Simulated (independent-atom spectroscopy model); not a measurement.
**Photoelectron survey of Se**

Material: Se, density 4.838 g/cm³ (from a cell in the Crystallography Open Database). Peak areas are calculated for a homogeneous solid (computed cross sections, dipole angular factors, TPP-2M paths, tabulated binding energies of the elements, no chemical shifts). The TPP-2M gap parameter is set to 0, which shortens the paths if the solid is an insulator. Listed are full shells bound by more than 14 eV, with kinetic energy above 150 eV and area above 1 % of the strongest (a doublet is listed only if both partners pass the cuts on binding and kinetic energy, and then whole if its stronger partner passes 1 %); Auger lines and the 2s levels of N, O and F are left out, and shallow levels are bands in real solids.

Conditions: photon energy 1486.7 eV, 54.7° between source and analyser.

```
binding energy (eV)  assignment  relative intensity
               54.6    Se 3d5/2                47.8
               55.5    Se 3d3/2                32.8
              160.7    Se 3p3/2               100.0
              166.5    Se 3p1/2                51.7
              229.6       Se 3s                46.2
```
